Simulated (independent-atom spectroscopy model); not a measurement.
Calculated: angle-resolved photoelectron peak ratio of a uniform film on a substrate, with effective attenuation lengths from TPP-2M inelastic mean free paths (nominal band gaps) corrected for elastic scattering by the single-scattering albedo, Dirac-Hartree-Slater cross sections, magic-angle geometry in the dipole approximation. Angles are from the surface normal. Film Ru (11.33 g/cm³) on Al₂O₃ (3.95 g/cm³), photon energy 9251.7 eV, peaks Ru 2p3/2 (film) and Al 1s (substrate).

Attenuation lengths: 5.78 nm for the film peak in the film, 6.81 nm for the substrate peak in the film and 12.7 nm in the substrate.

Question: The model is R = R∞·[1 − exp(−d/(L_f cos θ))]/exp(−d/(L_s cos θ)), with L_f and L_s the lengths of the film and substrate peaks in the film, and R∞ = 3.307 the ratio of the two bulk signals. How thick is the film?

```
emission angle (°)  film/substrate ratio
                 0                  7.55
                10                  7.74
                20                  8.35
                30                  9.59
                40                  11.9
                45                  13.9
                50                  16.8
                55                  21.4
```

Answer: d = 7.7 nm. At normal emission 1 − exp(−d/L_f) = 0.736 and exp(−d/L_s) = 0.323, which gives R ≈ 7.55.
